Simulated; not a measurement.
### Question
Free-standing sheets of P, puckered layer and MoS2, 1H layer are relaxed with plane-wave PAW r²SCAN+D4, and their levels computed with HSE06. Aligned at the vacuum level, what band offsets and what type of junction result?

### Answer
P: VBM -5.44, CBM -3.91 eV; MoS2: VBM -6.39, CBM -4.24 eV. Valence offset 0.95 eV (P higher), conduction offset 0.33 eV (MoS2 lower): type II (staggered).

Natural alignment of Kohn–Sham levels: no interface dipole, strain or quasiparticle shift.

All cells were relaxed under the symmetry of their starts (and spin orders); stability against distortions was not tested throughout. Rows with no word on spin ran without spin polarisation. Spin–orbit coupling is left out wherever it is not named.

Potentials: the later of the program's two PAW sets.

Edges and masses are those of Kohn–Sham bands, whose gap is no quasiparticle gap.
